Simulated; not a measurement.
HfO2 in space group Pbca (No. 61; Hf on 8c, O on 8c, O on 8c) at seven volumes, the unnamed program at the PBEsol level (PAW), shape and atoms relaxed at each. One row is withheld.

| V (Å³/atom) | P (GPa) | gap on the k-mesh (eV) |
|---|---|---|
| 9.968 | 24.60 | 4.54 |
| 10.297 | 15.60 | 4.48 |
| 10.626 | ? | ? |
| 10.954 | 0.00 | 4.23 |
| 11.283 | -6.51 | 4.12 |
| 11.611 | -12.13 | 4.02 |
| 11.940 | -16.79 | 3.95 |

Fit the shown pressures and predict the withheld one.

P = (3/2)B₀(x^(7/2) − x^(5/2))[1 + (3/4)(B′ − 4)(x − 1)] with x = (V₀/V)^(2/3). Least squares on the six rows gives V₀ = 10.953 Å³/atom, B₀ = 226 GPa, B′ = 3.21. At V = 10.626, x = 1.0204 and P = 7.19 GPa. The run itself gave 7.38 GPa.

Do the same for the gap.

A parabola in y = ln(V/V₀) gives E_g = 4.23 + (-3.5)y + (0)y² eV; at y = -0.0303 that is 4.34 eV. The run gave 4.36 eV.

The first step of the workflow began from a Materials Project structure, measured or hypothetical; the Crystallography Open Database files this formula in space group No. 61, but the cells were not matched. It is not the phase usual at ambient conditions (monoclinic, space group No. 14). The cell was relaxed with PBEsol under the symmetry of its start; its stability against distortions is not shown here. The run is not spin-polarised. Spin–orbit coupling is left out wherever it is not named.

Potentials: the earlier of the program's two PAW sets. The files were generated under PBE; for other functionals the program regenerates the frozen cores, and for LDA and PBEsol the local potential too.
